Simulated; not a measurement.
LaB2 (hypothetical, CaC2 type with B–B pairs along c), relaxed with PBEsol (plane waves, PAW): a = b = 3.975 Å, c = 6.897 Å, α = β = γ = 90.00°.

ΔH_f (eV/atom): 0.54
B₀ by P(V) fit (GPa): 67.5

**Question.** The same phase is relaxed and computed with r²SCAN in the same code. What are the cell and these values now?

**Answer.** a = b = 4.0709 Å, c = 7.0079 Å, α = β = γ = 90.00°.

- ΔH_f (eV/atom) = 0.41
- B₀ by P(V) fit (GPa) = 63.8

Typed or built starts, not in the databases checked: LaB2, CaC2 type. All cells were relaxed under the symmetry of their starts (and spin orders); stability against distortions was not tested throughout. Spin–orbit coupling is left out wherever it is not named.

Potentials: the earlier of the program's two PAW sets. The files were generated under PBE; for other functionals the program regenerates the frozen cores, and for LDA and PBEsol the local potential too.

The program is a plane-wave DFT code.

Formation energies count from the lowest solids of the elements computed at the same level, not from gases.
